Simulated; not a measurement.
CuI (wurtzite, P6_3mc), PBE in a plane-wave PAW code. The conduction-band minimum lies at Γ, with 1 equivalent valley. Second derivatives d²E/dk² of the lowest band at one valley (eV·Å²), along Cartesian directions:

```
direction  d²E/dk²
---------  -------
[100]        47.94
[010]        47.94
[001]        54.12
[110]        47.94
[101]        51.06
[011]        51.06
```

Q: Find the principal effective masses, the density-of-states mass and the conductivity mass.

A: Off-diagonal terms follow from H_xy = H[110] − (H_xx + H_yy)/2, and m*/mₑ = 7.620 eV·Å² over each eigenvalue: 0.14, 0.16, 0.16. One valley's DOS mass (m₁m₂m₃)^(1/3) = 0.15, conductivity mass 3/(Σ 1/mᵢ) = 0.15 mₑ.

Q: What effective density of states Nc follows at 300 K for parabolic valleys?

A: Nc = 2.509e19 × 1 × (0.15)^(3/2) ≈ 1.5e18 cm⁻³.

The first step of the workflow began from a Materials Project structure, measured or hypothetical; the Crystallography Open Database files this formula in space group No. 186, but the cells were not matched. It is not the phase usual at ambient conditions (space group No. 216). Symmetry was held in the PBE relaxation; its stability against distortions is not shown here. No spin polarisation was allowed. Spin–orbit coupling is left out wherever it is not named.

Potentials: the later of the program's two PAW sets.

Edges and masses are those of Kohn–Sham bands, whose gap is no quasiparticle gap.
